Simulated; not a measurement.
ZnSnN$_{2}$ (R-3m), relaxed and computed with several functionals (plane waves, PAW). Much of their spread follows the volume that each gives.

```json
[
 {"functional": "r²SCAN+D4", "V (Å³/atom)": "11.08", "B₀ by P(V) fit (GPa)": "194"},
 {"functional": "PBE", "V (Å³/atom)": "11.58", "B₀ by P(V) fit (GPa)": "162"},
 {"functional": "LDA", "V (Å³/atom)": "10.83", "B₀ by P(V) fit (GPa)": "?"},
 {"functional": "PBE+D3(BJ)", "V (Å³/atom)": "11.26", "B₀ by P(V) fit (GPa)": "175"}
]
```

### Question
Fit a straight line to ln B₀ against ln V and predict the withheld value.

### Answer
Least squares on the 3 shown rows: ln B₀ = -3.94 × ln V + (14.729), with a scatter of 1.8 %. For LDA this gives 209. The run itself gave 196, a miss of 6.6 % of that. That is more than the scatter, but LDA's volume lies below all three fitted ones, and a line through so few points is uncertain when extrapolated.

Constructed cells (a structure type filled with these elements, in neither database checked): ZnSnN2, R-3m (Sn on 3a, Zn on 3b, N on 6c). All cells were relaxed under the symmetry of their starts (and spin orders); stability against distortions was not tested throughout. Scalar-relativistic: spin–orbit coupling is off unless named, which matters more the heavier the elements.

Potentials: the later of the program's two PAW sets.

The program is a plane-wave DFT code.
